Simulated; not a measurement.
A run. Input:

Input:
```yaml
crystal:
  lattice:
    - [-2.9391097829, 2.9391097829, 5.8324922766]
    - [2.9391097829, -2.9391097829, 5.8324922766]
    - [2.9391097829, 2.9391097829, -5.8324922766]
  atoms:
    - { symbol: Zn, position: [0.0, 0.0, 0.0] }
    - { symbol: Si, position: [0.5, 0.5, 0.0] }
    - { symbol: Cu, position: [0.75, 0.25, 0.5] }
    - { symbol: Cu, position: [0.25, 0.75, 0.5] }
    - { symbol: Te, position: [0.3869263546, 0.8753059556, 0.0] }
    - { symbol: Te, position: [0.1246940444, 0.1246940444, 0.511620399] }
    - { symbol: Te, position: [0.8753059556, 0.3869263546, 0.0] }
    - { symbol: Te, position: [0.6130736454, 0.6130736454, 0.488379601] }
kpoints:
  mp_grid: { grid: [7, 7, 7] }
basis: { xc_grid: 2 }
hamiltonian:
  xc: lda
  pseudopotentials: { kind: paw }
scf:
  occupations: { method: gaussian, width: 0.01 }
relax:
  f_tol: 0.002
  max_steps: 60
  cell: { stress_tol: 0.008 }
output: { eigenvalues: true }
```

Output (shortened):

```
Pseudopotential: Zn, paw, valence charge 12
Pseudopotential: Si, paw, valence charge 4
Pseudopotential: Cu, paw, valence charge 19
Pseudopotential: Te, paw, valence charge 16
Functional definition: SPW92
Crystal: 8 atoms, lattice volume = 201.533 Å³
Basis set: ecut = 420 eV, 3907 PW (Γ), exchange–correlation on 96×96×96 points (8 copies of the dense FFT grid, shifted against one another)
Bands: 71, of which v1, the nominal top of the filled ones, is band 59 counted from 1 (58 counted from 0)
Symmetry: 8 space group operations
Space group: I-42m (ITA 121), of the structure as read, at distance tolerance 5.9e-5 Å
k-points: 40 of 343 (time reversal used)
SCF iter   1: F=—  HF=-44276.200175 eV  |F-HF|=—  |Δ(HF+E_count)|=         —  Δρ=7.87e-3  dr2=5.83e-2  ethr=1.77e-3  ⟨swp⟩=6.7  Hψ=11386  notcnv=0  defer=40
preconditioner: auto → Resta (q_TF=auto, 2.495 Å⁻¹)
SCF iter   2: F=—  HF=-44276.196935 eV  |F-HF|=—  |Δ(HF+E_count)|=   3.24e-3  Δρ=6.05e-3  dr2=6.00e-2  ethr=4.94e-5  ⟨swp⟩=2.6  Hψ=5894  notcnv=0  defer=266
SCF iter   3: F=—  HF=-44276.185013 eV  |F-HF|=—  |Δ(HF+E_count)|=   1.19e-2  Δρ=2.87e-3  dr2=7.41e-3  ethr=4.94e-5  ⟨swp⟩=2.1  Hψ=5071  notcnv=0  defer=266
SCF iter   4: F=—  HF=-44276.183525 eV  |F-HF|=—  |Δ(HF+E_count)|=   1.49e-3  Δρ=8.65e-4  dr2=6.83e-4  ethr=6.28e-6  ⟨swp⟩=2.0  Hψ=3618  notcnv=0  defer=266
SCF iter   5: F=—  HF=-44276.183428 eV  |F-HF|=—  |Δ(HF+E_count)|=   9.64e-5  Δρ=2.81e-4  dr2=1.07e-4  ethr=5.79e-7  ⟨swp⟩=2.0  Hψ=4075  notcnv=0  defer=266
SCF iter   6: F=—  HF=-44276.183391 eV  |F-HF|=—  |Δ(HF+E_count)|=   3.76e-5  Δρ=5.13e-5  dr2=5.99e-6  ethr=9.10e-8  ⟨swp⟩=2.0  Hψ=3658  notcnv=0  defer=266
SCF iter   7: F=—  HF=-44276.183364 eV  |F-HF|=—  |Δ(HF+E_count)|=   2.71e-5  Δρ=2.77e-5  dr2=1.40e-6  ethr=5.08e-9  ⟨swp⟩=2.0  Hψ=3789  notcnv=0  defer=266
SCF iter   8: F=—  HF=-44276.183364 eV  |F-HF|=—  |Δ(HF+E_count)|=   6.64e-9  Δρ=7.68e-6  dr2=1.25e-7  ethr=1.19e-9  ⟨swp⟩=2.5  Hψ=3953  notcnv=0  defer=266
SCF iter   9: F=-44276.183364 eV  HF=-44276.183364 eV  |F-HF|=2.81e-8  |Δ(HF+E_count)|=   1.27e-9  Δρ=4.57e-6  dr2=3.82e-8  ethr=8.47e-11  ⟨swp⟩=11.5  Hψ=12691  notcnv=0
SCF 1 converged in 9 iterations: F = -44276.183364 eV  dr2 = 3.82e-8
relax step   1: F+E_penalty+E_count = -44276.18336378 eV  Δ(F+E_penalty+E_count) = +0.000e0 eV  max|allowed force component| = 4.039e-3 eV/Å  Δτ_max = 0.0000 Å  P = -0.008 GPa  Ω = 201.533 Å³  (9 SCF iters, dr2 threshold 1.00e-7 eV, accepted)
Crystal: 8 atoms, lattice volume = 201.513 Å³
iter 1 solved again at ethr=2.47e-9 eV; its pass at ethr=3.10e-3 eV (dr2=2.92e-6 eV) is discarded
SCF iter   1: F=—  HF=-44276.183374 eV  |F-HF|=—  |Δ(HF+E_count)|=         —  Δρ=4.97e-5  dr2=3.37e-6  ethr=2.47e-9  ⟨swp⟩=2.5  Hψ=10580  notcnv=0
preconditioner: auto → Resta (q_TF=auto, 2.495 Å⁻¹)
SCF iter   2: F=—  HF=-44276.183374 eV  |F-HF|=—  |Δ(HF+E_count)|=   8.96e-9  Δρ=4.10e-5  dr2=2.08e-6  ethr=2.47e-9  ⟨swp⟩=2.0  Hψ=5200  notcnv=0
SCF iter   3: F=—  HF=-44276.183373 eV  |F-HF|=—  |Δ(HF+E_count)|=   5.36e-7  Δρ=1.35e-5  dr2=2.58e-7  ethr=1.76e-9  ⟨swp⟩=2.0  Hψ=5120  notcnv=0
SCF iter   4: F=—  HF=-44276.183373 eV  |F-HF|=—  |Δ(HF+E_count)|=   5.09e-8  Δρ=3.52e-6  dr2=2.06e-8  ethr=2.19e-10  ⟨swp⟩=2.0  Hψ=3361  notcnv=0
SCF iter   5: F=—  HF=-44276.183373 eV  |F-HF|=—  |Δ(HF+E_count)|=   2.58e-9  Δρ=2.52e-6  dr2=9.60e-9  ethr=1.74e-11  ⟨swp⟩=2.0  Hψ=3909  notcnv=0
SCF iter   6: F=-44276.183373 eV  HF=-44276.183373 eV  |F-HF|=1.02e-10  |Δ(HF+E_count)|=   2.96e-9  Δρ=3.81e-7  dr2=5.55e-10  ethr=1.00e-12  ⟨swp⟩=3.9  Hψ=10764  notcnv=0
SCF 2 converged in 6 iterations: F = -44276.183373 eV  dr2 = 5.55e-10
relax step   2: F+E_penalty+E_count = -44276.18337319 eV  Δ(F+E_penalty+E_count) = -9.409e-6 eV  max|allowed force component| = 1.253e-3 eV/Å  Δτ_max = 0.0005 Å  P = -0.001 GPa  Ω = 201.513 Å³  energy of the carried Pulay correction = +5.843e-6 eV  (6 SCF …
Crystal: 8 atoms, lattice volume = 201.513 Å³
iter 1 solved again at ethr=1.84e-7 eV; its pass at ethr=3.10e-3 eV (dr2=2.17e-4 eV) is discarded
SCF iter   1: F=—  HF=-44276.183386 eV  |F-HF|=—  |Δ(HF+E_count)|=         —  Δρ=5.45e-7  dr2=6.34e-10  ethr=1.84e-7  ⟨swp⟩=4.7  Hψ=20938  notcnv=0
preconditioner: auto → Resta (q_TF=auto, 2.495 Å⁻¹)
SCF iter   2: F=—  HF=-44276.183370 eV  |F-HF|=—  |Δ(HF+E_count)|=   1.61e-5  Δρ=4.09e-7  dr2=4.27e-10  ethr=1.00e-12  ⟨swp⟩=4.0  Hψ=8784  notcnv=0
SCF iter   3: F=—  HF=-44276.183370 eV  |F-HF|=—  |Δ(HF+E_count)|=  2.91e-11  Δρ=3.41e-7  dr2=2.41e-10  ethr=1.00e-12  ⟨swp⟩=2.0  Hψ=3500  notcnv=0
SCF iter   4: F=—  HF=-44276.183370 eV  |F-HF|=—  |Δ(HF+E_count)|=  2.91e-11  Δρ=1.82e-7  dr2=9.08e-11  ethr=1.00e-12  ⟨swp⟩=2.0  Hψ=2953  notcnv=0
SCF iter   5: F=—  HF=-44276.183370 eV  |F-HF|=—  |Δ(HF+E_count)|=    0.00e0  Δρ=2.17e-7  dr2=6.90e-11  ethr=1.00e-12  ⟨swp⟩=1.1  Hψ=2846  notcnv=0
SCF iter   6: F=—  HF=-44276.183370 eV  |F-HF|=—  |Δ(HF+E_count)|=  1.46e-11  Δρ=8.00e-8  dr2=9.71e-12  ethr=1.00e-12  ⟨swp⟩=1.0  Hψ=2840  notcnv=0
SCF iter   7: F=-44276.183370 eV  HF=-44276.183370 eV  |F-HF|=7.28e-12  |Δ(HF+E_count)|=    0.00e0  Δρ=3.67e-8  dr2=1.76e-12  ethr=1.00e-12  ⟨swp⟩=4.9  Hψ=11715  notcnv=0
SCF 3 converged in 7 iterations: F = -44276.183370 eV  dr2 = 1.76e-12
relax step   3: F+E_penalty+E_count = -44276.18337001 eV  Δ(F+E_penalty+E_count) = +3.182e-6 eV  max|allowed force component| = 1.251e-3 eV/Å  Δτ_max = 0.0000 Å  P = -0.001 GPa  Ω = 201.513 Å³  stress off target by 3.57e-3 GPa  SCF on the basis re-selected at …
basis re-selected at this cell: Δ(F+E_penalty+E_count) = +3.182e-6 eV, ΔP =  0.000 GPa vs the last step
the relaxation is at rest under the 8 symmetry operations that the run kept from its start: a minimum is not shown …
SCF converged after 7 iterations
Free energy (F): -44276.183370 eV
Harris-Foulkes:  -44276.183370 eV  (|F-HF|=7.28e-12)
Internal energy: -44276.183370 eV  (E = F + TS)
E sigma→0 (E₀):  -44276.183370 eV
Fermi energy:    9.154243 eV
--- Per-component energies (eV) ---
  E_band       = -2018.232724
  E_kinetic    = 1505.367902
  E_local      = -19351.834504  (includes V_loc(G=0)·N_el)
  E_nonlocal   = 224.282549
  E_hartree    = 9605.562682
  E_xc         = -864.350264
  E_vxc        = -751.948434  (∫ρ·V_xc dr)
  E_paw        = -23480.063816  (= ΣΔE_a)
  E_vpaw       = -2855.224791  (= ΣTr[D̂ρ^β])
  E_aug_tail   = -0.000775  (compensation charges beyond the density's cutoff)
  E_ewald      = -11920.402581
  E_core_change = 5.255437  (= ΣΔE_core)
  E_smearing   =  0.000000  (= −TS)
  E_closure    = 0.000000  (closes the sum)
  Σ components = -44276.183370   (vs F -44276.183370, Δ=0.00e0)
  [band-id]    e_kinetic+e_local+e_nonlocal+2·e_hartree+e_vxc+e_vpaw+e_augmentation_tail = -2018.232689   (vs E_band -2018.232724, Δ=3.55e-5)
--- Forces (eV/Å), atoms counted from 1 ---
  atom   1  Zn     0.00000000     0.00000000     0.00000000
  atom   2  Si     0.00000000     0.00000000     0.00000000
  atom   3  Cu     0.00000000     0.00000000     0.00000000
  atom   4  Cu     0.00000000     0.00000000     0.00000000
  atom   5  Te     0.00013396    -0.00013396    -0.00125070
  atom   6  Te    -0.00013396    -0.00013396     0.00125070
  atom   7  Te    -0.00013396     0.00013396    -0.00125070
  atom   8  Te     0.00013396     0.00013396     0.00125070
  max |Σ_I F_I| component: 4.84e-17 eV/Å
--- Stress (GPa, compression-positive) ---
        0.000804       0.000000       0.000000
        0.000000       0.000804       0.000000
        0.000000       0.000000      -0.003575
  P = ⅓ Tr σ = -0.0007 GPa (-0.007 kbar)
--- Band table (eV; the first three rows and the last of 40) ---
  k-point 0: bands = ["-102.6394", "-102.6394", "-60.4941", "-60.4941", "-60.4941", "-60.4941", "-60.4319", "-60.4319", "-28.1029", "-28.1026", "-28.1007", "-28.1007", "-28.0720", "-28.0717", "-28.0697", "-28.0697", "-28.0360", "-28.0360", "-28.0359", …
  k-point 1: bands = ["-102.6394", "-102.6394", "-60.4941", "-60.4941", "-60.4941", "-60.4941", "-60.4319", "-60.4319", "-28.1028", "-28.1024", "-28.1009", "-28.1008", "-28.0719", "-28.0715", "-28.0700", "-28.0697", "-28.0361", "-28.0360", "-28.0359", …
  k-point 2: bands = ["-102.6394", "-102.6394", "-60.4941", "-60.4941", "-60.4941", "-60.4941", "-60.4319", "-60.4319", "-28.1028", "-28.1020", "-28.1012", "-28.1009", "-28.0718", "-28.0711", "-28.0705", "-28.0698", "-28.0361", "-28.0360", "-28.0359", …
  k-point 39: bands = ["-102.6394", "-102.6394", "-60.4941", "-60.4941", "-60.4941", "-60.4941", "-60.4319", "-60.4319", "-28.1046", "-28.1009", "-28.1007", "-28.1007", "-28.0723", "-28.0711", "-28.0698", "-28.0698", "-28.0366", "-28.0360", "-28.0360", …
--- Relaxed structure (2 steps of the walk, 2 accepted, 1 SCFs on fresh bases) ---
  F+E_penalty+E_count = -44276.18337001 eV   max|allowed force component| = 1.251e-3 eV/Å   (the final SCF, on the basis selected at the relaxed cell)
  cell:  # Å, volume = 201.5125 Å³
    - [-2.939100077279937, 2.939100077279937, 5.831943338062599]
    - [2.939100077279937, -2.939100077279937, 5.831943338062599]
    - [2.939100077279937, 2.939100077279937, -5.831943338062599]
  atoms:
    - { symbol: Zn, position: [0.0, 0.0, 0.0] }
    - { symbol: Si, position: [0.5, 0.5, 0.0] }
    - { symbol: Cu, position: [0.75, 0.25000000000000006, 0.5] }
    - { symbol: Cu, position: [0.25000000000000006, 0.75, 0.5] }
    - { symbol: Te, position: [0.38697598493261043, 0.875342301522235, 0.0] }
    - { symbol: Te, position: [0.12465769847776484, 0.12465769847776484, 0.5116336834103752] }
    - { symbol: Te, position: [0.875342301522235, 0.38697598493261043, 0.0] }
    - { symbol: Te, position: [0.6130240150673896, 0.6130240150673896, 0.48836631658962476] }
```

Cost: around 2.2 core-minutes (rough) on shared cores.

The first step of the workflow began from a Materials Project structure, measured or hypothetical; the Crystallography Open Database copy checked does not list it. Whether it is the stable phase at ambient conditions was not checked. Symmetry was held in the LDA relaxation; its stability against distortions is not shown here. No spin polarisation was allowed. Scalar-relativistic: spin–orbit coupling is off unless named, which matters more the heavier the elements.

Potentials: the later of the program's two PAW sets.

The program is a plane-wave DFT code.
